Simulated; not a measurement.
CuCl (zinc blende), relaxed with r²SCAN (plane waves, PAW): a = b = c = 5.357 Å, α = β = γ = 90.00°.

| Property | Value |
|---|---|
| gap (eV) | 0.97 |
| ΔH_f (eV/atom) | -0.50 |
| B₀ by P(V) fit (GPa) | 56.8 |
| K_Hill (GPa) | 56.8 |
| G_Hill (GPa) | 9.2 |
| ε∞ | 4.50 |
| electron conductivity mass (mₑ) | 0.27 |
| Θ_D (K) | 186 |

Question: The same phase is relaxed and computed with PBEsol in the same code. What are the cell and these values now?

Answer: a = b = c = 5.2900 Å, α = β = γ = 90.00°.

* **gap (eV)**: 0.55
* **ΔH_f (eV/atom)**: -0.37
* **B₀ by P(V) fit (GPa)**: 62.7
* **K_Hill (GPa)**: 62.8
* **G_Hill (GPa)**: 11.0
* **ε∞**: 5.59
* **electron conductivity mass (mₑ)**: 0.20
* **Θ_D (K)**: 201

All cells were relaxed under the symmetry of their starts (and spin orders); stability against distortions was not tested throughout. Rows with no word on spin ran without spin polarisation.

Potentials: the later of the program's two PAW sets.

The program is a plane-wave DFT code.

Formation energies count from the lowest solids of the elements computed at the same level, not from gases.
